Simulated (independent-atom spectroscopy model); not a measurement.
**CsLaW₂O₈: ion backscattering**

Material: CsLaW₂O₈, density 7.012 g/cm³ (from a DFT-relaxed cell). Calculated for a thin film: kinematic factor at the mean atomic weight, Rutherford cross section in the laboratory frame with L'Ecuyer screening, area = atoms × cross section. Energy loss, isotope splitting and nuclear resonances are left out, resolution is ideal, and atoms about as light as the ion give no peak.

Conditions: 2 MeV ⁷Li ions, scattering angle 170°.

| energy (keV) | assignment | relative intensity | kinematic factor | cross section (b/sr) |
| --- | --- | --- | --- | --- |
| 309 | O | 3.1 | 0.1544 | 0.124 |
| 1622 | Cs | 27.8 | 0.8108 | 8.76 |
| 1636 | La | 29.8 | 0.8182 | 9.41 |
| 1719 | W | 100.0 | 0.8594 | 15.8 |

Question: How do the shares of the listed intensity compare with the atomic fractions?

Answer: W: 62.2 % of the intensity, 16.7 % of the atoms; La: 18.5 % of the intensity, 8.3 % of the atoms; Cs: 17.3 % of the intensity, 8.3 % of the atoms; O: 2.0 % of the intensity, 66.7 % of the atoms. The Rutherford cross section grows roughly as Z².
